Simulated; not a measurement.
Each is relaxed and computed with DFT-r²SCAN with PAW potentials. Which is the only one with a gap?
A. Hf2GaSb3, P-4m2 (Hf on 2g, Ga on 1b, Sb on 2g, Sb on 1a)
B. HfO2, P2_1/c (Hf on 4e, O on 4e, O on 4e)
C. HfCuGe, I4/mmm (Hf on 4e, Cu on 4c, Ge on 4e)
D. HfCuGe2, P4/nmm (Hf on 2c, Cu on 2b, Ge on 2a, Ge on 2c)

B, HfO2, P2_1/c (Hf on 4e, O on 4e, O on 4e). HfO2: gap 4.59 eV (indirect); Hf2GaSb3: metal; HfCuGe2: metal; HfCuGe: metal. Standing as an ambient phase not checked: Hf2GaSb3, P-4m2 (Hf on 2g, Ga on 1b, Sb on 2g, Sb on 1a); HfCuGe2, P4/nmm (Hf on 2c, Cu on 2b, Ge on 2a, Ge on 2c); HfCuGe, I4/mmm (Hf on 4e, Cu on 4c, Ge on 4e). Perhaps ordered models of mixed-site phases: Hf2GaSb3, P-4m2 (Hf on 2g, Ga on 1b, Sb on 2g, Sb on 1a). All cells were relaxed under the symmetry of their starts (and spin orders); stability against distortions was not tested throughout. Rows with no word on spin ran without spin polarisation. Spin–orbit coupling is left out wherever it is not named.

Potentials: the later of the program's two PAW sets.
